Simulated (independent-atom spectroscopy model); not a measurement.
Ion backscattering of RbBi₂

Material: RbBi₂, density 7.553 g/cm³ (from a DFT-relaxed cell). Simulated ion backscattering from a thin film (Rutherford cross sections with L'Ecuyer screening, mean atomic weights, no energy loss or resonances); ideal resolution, and atoms about as light as the ion give no peak.

Input settings:

```yaml
task: "rbs"
elements: ["Rb", "Bi"]
counts: [1, 2]
density: 7.553   # g/cm^3
ion: "He"
ion_energy: 2.0   # MeV
scattering_angle: 165   # deg
```

Conditions: 2 MeV ⁴He ions, scattering angle 165°.

```
energy (keV)  assignment  relative intensity  kinematic factor  cross section (b/sr)
        1663          Rb                10.0            0.8317                  1.82
        1855          Bi               100.0            0.9275                  9.07
```

Question: How do the shares of the listed intensity compare with the atomic fractions?

Answer: Bi: 90.9 % of the intensity, 66.7 % of the atoms; Rb: 9.1 % of the intensity, 33.3 % of the atoms. The Rutherford cross section grows roughly as Z².
